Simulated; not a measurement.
TaS$_{2}$:
```
TaS2
1.0
    3.37010     0.00000     0.00000
   -1.68505     2.91860     0.00000
    0.00000     0.00000     6.01278
Ta S
1 2
Cartesian
  0.00000   0.00000   0.00000
  0.00000   1.94573   1.51678
  1.68505   0.97287   4.49600
```

Relaxed with r²SCAN+D4. Special points in fractions of this cell's reciprocal vectors: Γ (0.000, 0.000, 0.000); M (0.500, 0.000, 0.000); K (0.333, 0.333, 0.000); A (0.000, 0.000, 0.500); L (0.500, 0.000, 0.500); H (0.333, 0.333, 0.500).

Task: List the band energies nearest the Fermi level at these points for DFT-r²SCAN+D4 with PAW potentials.

Result: In eV from the Fermi level; about four levels below and three above (degenerate sets whole), none deeper than 8.9 eV; points with the same levels are listed once.

```tsv
k	below	above
Γ	-4.31 -4.31 -1.69 -0.99 -0.99	0.07 0.07 0.14
M	-4.25 -3.72 -2.46 -0.92	2.49 3.11 4.48
K	-5.67 -5.67 -4.05 -4.05 -3.53	1.37 2.02 2.02
A	-4.28 -4.28 -3.84 -1.12 -1.12	0.04 0.04 1.08
L	-4.37 -2.59 -2.20 -1.31	2.48 3.10 4.34
H	-5.67 -4.06 -3.85 -3.85	1.41 1.41 1.42
```

Space group P-3m1 (CdI2 type). The r²SCAN+D4 relaxation kept the symmetry of its start; of distortions, only those at the zone centre were tested. The run is not spin-polarised. With an odd number of electrons in the cell and no spin polarisation, the count alone makes it a metal. Scalar-relativistic: spin–orbit coupling is off unless named, which matters more the heavier the elements.

Potentials: the later of the program's two PAW sets.
